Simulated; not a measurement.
HfSi2:
```yaml
crystal:
  lattice:
    - [1.82900, -7.28847, 0.00000]
    - [1.82900, 7.28847, 0.00000]
    - [0.00000, 0.00000, 3.64219]
  atoms:
    - { symbol: Si, position: [0.94675, 0.05325, 0.75000] }
    - { symbol: Si, position: [0.05325, 0.94675, 0.25000] }
    - { symbol: Si, position: [0.24981, 0.75019, 0.75000] }
    - { symbol: Si, position: [0.75019, 0.24981, 0.25000] }
    - { symbol: Hf, position: [0.60567, 0.39433, 0.75000] }
    - { symbol: Hf, position: [0.39433, 0.60567, 0.25000] }
```

Relaxed with r²SCAN. Special points in fractions of this cell's reciprocal vectors: Γ (0.000, 0.000, 0.000); Y (-0.500, 0.500, 0.000); C0 (-0.266, 0.734, 0.000); Σ0 (0.266, 0.266, 0.000); Z (0.000, 0.000, 0.500); A0 (0.266, 0.266, 0.500); E0 (-0.266, 0.734, 0.500); T (-0.500, 0.500, 0.500); S (0.000, 0.500, 0.000); R (0.000, 0.500, 0.500).

Q: List the band energies nearest the Fermi level at these points for r²SCAN (plane waves, PAW).

A: In eV from the Fermi level; about four levels below and three above (degenerate sets whole), none deeper than 8.9 eV; points with the same levels are listed once.

```tsv
k	below	above
Γ	-2.83 -2.82 -2.69 -0.01	1.31 1.39 1.72
Y	-3.09 -3.04 -2.37 -1.74	0.49 1.27 1.41
C0	-1.77 -1.04 -0.73 -0.19	0.94 1.06 1.62
Z	-0.13 -0.13 -0.03 -0.03	1.69 1.69 2.49 2.49
A0	-3.88 -3.88 -2.66 -2.66	1.74 1.74 3.34 3.34
T	-2.48 -2.48 -1.06 -1.06	0.06 0.06 2.61 2.61
S	-1.73 -0.95 -0.62 -0.48	0.90 0.90 2.16
R	-3.89 -3.89 -2.66 -2.66	2.08 2.08 3.00 3.00
```

Space group Cmcm. Symmetry was held in the r²SCAN relaxation. The run is not spin-polarised. Scalar-relativistic: spin–orbit coupling is off unless named, which matters more the heavier the elements.

Potentials: the later of the program's two PAW sets.
